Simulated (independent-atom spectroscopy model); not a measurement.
Calculated: specular X-ray reflectivity by Parratt recursion with Névot-Croce roughness and Henke factors; no beam divergence or background; θ is the grazing angle of incidence, not 2θ. Photon energy 10000 eV (λ = 1.2398 Å).

Q: A film of Ni lies on SrTiO₃ (density 5.12 g/cm³, roughness 0.22 nm). What thickness, density and surface roughness give this curve?

```csv
θ (°),log₁₀ R
0.1,-0.03
0.15,-0.05
0.2,-0.08
0.25,-0.14
0.3,-0.32
0.35,-0.62
0.4,-1.16
0.45,-1.86
0.5,-1.98
0.55,-1.87
0.6,-1.95
0.65,-2.22
0.7,-2.66
0.75,-3.03
0.8,-2.89
0.85,-2.75
0.9,-2.77
0.95,-2.95
1,-3.30
1.05,-3.70
1.1,-3.64
1.15,-3.42
1.2,-3.35
1.25,-3.45
1.3,-3.70
1.35,-4.11
1.4,-4.28
1.45,-4.04
1.5,-3.87
1.55,-3.87
1.6,-4.03
1.65,-4.35
1.7,-4.74
1.75,-4.65
1.8,-4.39
1.85,-4.29
1.9,-4.34
1.95,-4.56
2,-4.94
2.05,-5.21
```

A: The curve was made with thickness 10.6 nm, density 7.85 g/cm³ and roughness 0.25 nm. In a fit the fringe spacing fixes the thickness, the fringe contrast, and the critical angle where the film's is the higher one, the density, and the decay at high angle the roughness. Three successive clear minima on this grid, from 1.05° to 1.7°, give λ/(2Δsin θ) ≈ 11 nm without a refraction correction.
